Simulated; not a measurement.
AcSb in the PbO-type structure: a workflow

Computed with an electronic-structure code (plane waves, PAW, 600 eV cutoff): PBE, scalar-relativistic, no spin polarisation, 6×6×8 k-mesh, Gaussian smearing of 0.05 eV; PAW files: the program's generated set soft_2.

The start was a prototype's sites filled with these elements, not a measured cell.

Starting cell:

```
CELL_PARAMETERS angstrom
5.61534 0.00000 0.00000
0.00000 5.61534 0.00000
0.00000 0.00000 7.07580
ATOMIC_POSITIONS crystal
Ac 0.50000 0.00000 0.23680
Ac 0.00000 0.50000 0.76320
Sb 0.00000 0.00000 0.00000
Sb 0.50000 0.50000 0.00000
```

The steps in volume:

```csv
run,level,k-mesh,kind,V (Å³/atom),P (GPa),E − E(final) (meV/atom),gap on the mesh (eV)
1,PBE,4×4×4,fixed cell,55.78,-0.8,–,metal
2,PBE,4×4×4,"shape and atoms relaxed, volume fixed",55.78,-2.0,–,metal
3,PBE,4×4×4,"shape and atoms relaxed, volume fixed",55.04,-2.0,–,metal
4,PBE,4×4×4,"shape and atoms relaxed, volume fixed",52.28,-2.6,–,metal
5,PBE,4×4×4,"shape and atoms relaxed, volume fixed",49.67,-3.2,–,metal
6,PBE,4×4×4,"shape and atoms relaxed, volume fixed",47.19,-3.6,–,metal
7,PBE,6×6×8,"shape and atoms relaxed, volume fixed",47.19,-3.9,31.3,metal
8,PBE,6×6×8,"shape and atoms relaxed, volume fixed",45.95,-4.1,0.0,metal
```

At this volume the pressure is -4.1 GPa, so the search was stopped short, and this level's equilibrium lies at a smaller volume.

The final structure (symmetry read at 0.01 Å). Symmetry: P4/nmm, No. 129, tetragonal system. Conventional cell: a = 6.242 Å, b = 6.242 Å, c = 4.717 Å, α = 90.00°, β = 90.00°, γ = 90.00°. Ac (site symmetry 4mm) is surrounded by 4 Sb at 3.38 Å. Around Sb (site symmetry -4m2) lie 4 Ac at 3.38 Å. (Neighbours are counted to 15 % beyond the shortest distance.)

```csv
atom,site,symmetry,x,y,z
Ac,2c,4mm,0.5000,0.0000,0.2765
Sb,2a,-4m2,0.0000,0.0000,0.0000
```

At the final geometry the gap, band path included, is zero (metallic). The runs in the table took roughly 21 core-minutes.

**What lies behind the numbers.**

Formal charges Ac³⁺, Sb³⁻ balance and leave closed shells on every ion, yet the run finds no gap: the anions' valence bands overlap the cations' empty bands by 0.2 eV on the mesh. Semilocal functionals make gaps too small, by up to about 1 eV in such compounds, so the real crystal may have a narrow gap or be a semimetal.

Bader charges against formal ones: Ac +1.59 (+3), Sb −1.59 (−3). The cations give up 53 % of the formal charge; Bader charges stay under formal ones because the anions' density reaches into the cations' basins, the more so the higher the formal charge and the softer the anion.

Scalar-relativistic only: spin–orbit splittings of the heavy atoms' levels are missing.
